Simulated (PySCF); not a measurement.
## CH3Mg+ (SMILES [CH3][Mg+]): values from several kinds of calculation

**Molecular properties.** Highest occupied level: -14.36 eV (CAM-B3LYP/def2-TZVPD, PySCF) [1]. Highest occupied level: -12.15 eV (PBE/def2-TZVPD, PySCF) [1]. Highest occupied level: -15.08 eV (ωB97X/def2-TZVPD, PySCF) [1]. Mean static polarisability: 39.0 bohr³ (CAM-B3LYP/def2-TZVPD, PySCF) [1]. Mean static polarisability: 40.9 bohr³ (PBE/def2-TZVPD, PySCF) [1]. Mean static polarisability: 41.0 bohr³ (ωB97X/def2-TZVPD, PySCF) [1]. Orbital gap: 6.68 eV (CAM-B3LYP/def2-TZVPD, PySCF) [1]. Orbital gap: 2.95 eV (PBE/def2-TZVPD, PySCF) [1]. Orbital gap: 8.67 eV (ωB97X/def2-TZVPD, PySCF) [1].

[1] gas phase, geometry PBE0-D3(BJ)/def2-TZVP.

Read each number with its level of theory.
